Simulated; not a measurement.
AgI:
```cif
data_AgI
_chemical_formula_sum 'Ag1 I1'
_space_group_name_H-M_alt 'P 1'
_space_group_IT_number 1
_cell_length_a 4.56086
_cell_length_b 4.56086
_cell_length_c 4.56086
_cell_angle_alpha 60.000
_cell_angle_beta 60.000
_cell_angle_gamma 60.000
loop_
_space_group_symop_operation_xyz
  'x, y, z'
loop_
_atom_site_label
_atom_site_type_symbol
_atom_site_fract_x
_atom_site_fract_y
_atom_site_fract_z
_atom_site_occupancy
Ag1 Ag 0.00000 0.00000 0.00000 1
I1 I 0.25000 0.25000 0.25000 1
```

Relaxed with PBEsol.

Problem. Decompose the optical modes at the zone centre into irreducible representations, and say which are infrared and Raman allowed.

Solution. Point group -43m: Γ_opt = T2. Infrared: T2. Raman: T2.

Problem. Assign frequencies (DFPT, PBEsol (plane waves, PAW); without the LO–TO term).

Solution. T2 107 cm⁻¹.

Space group F-43m (zinc blende). Symmetry was held in the PBEsol relaxation. The run is not spin-polarised. Spin–orbit coupling is left out wherever it is not named.

Potentials: the earlier of the program's two PAW sets. The files were generated under PBE; for other functionals the program regenerates the frozen cores, and for LDA and PBEsol the local potential too.
